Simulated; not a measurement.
In DFT-LDA with PAW potentials, Na in the hcp (Mg type) structure (P6_3/mmc) relaxes to a = 3.594 Å, c = 5.964 Å. Na has 12 nearest neighbours from 3.59 Å (anticuboctahedral).

Electronic character: metallic (no gap).

The first step of the workflow began from a Materials Project structure, measured or hypothetical; the Crystallography Open Database files this formula in space group No. 194, but the cells were not matched. It is not the phase usual at ambient conditions (space group No. 229). The cell was relaxed with LDA under the symmetry of its start; its stability against distortions is not shown here. Axis ratios of metals converge slowly with the k-mesh, so a and c are less sure than the volume.

Potentials: the later of the program's two PAW sets.
